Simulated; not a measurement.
Input:

PbS:
```cif
data_Pb4S4
_chemical_formula_sum 'Pb4 S4'
_space_group_name_H-M_alt 'Fm-3m'
_space_group_IT_number 225
_space_group_name_Hall '-F 4 2 3'
_cell_length_a 5.95115
_cell_length_b 5.95115
_cell_length_c 5.95115
_cell_angle_alpha 90.000
_cell_angle_beta 90.000
_cell_angle_gamma 90.000
loop_
_atom_site_label
_atom_site_type_symbol
_atom_site_symmetry_multiplicity
_atom_site_Wyckoff_symbol
_atom_site_fract_x
_atom_site_fract_y
_atom_site_fract_z
_atom_site_occupancy
Pb1 Pb 4 b 0.50000 0.50000 0.50000 1
S1 S 4 a 0.00000 0.00000 0.00000 1
```
(The calculation used a cell of 2 atoms; values per cell refer to that cell.)

This is the r²SCAN+D4-relaxed structure.

Question: All from plane-wave PAW r²SCAN+D4, unless another level is named. Predict the Bader charges.

Answer: Pb +1.06, S -1.06 e.

Symmetry was held in the r²SCAN+D4 relaxation. Scalar-relativistic: spin–orbit coupling is off unless named, which matters more the heavier the elements.

Potentials: the later of the program's two PAW sets.
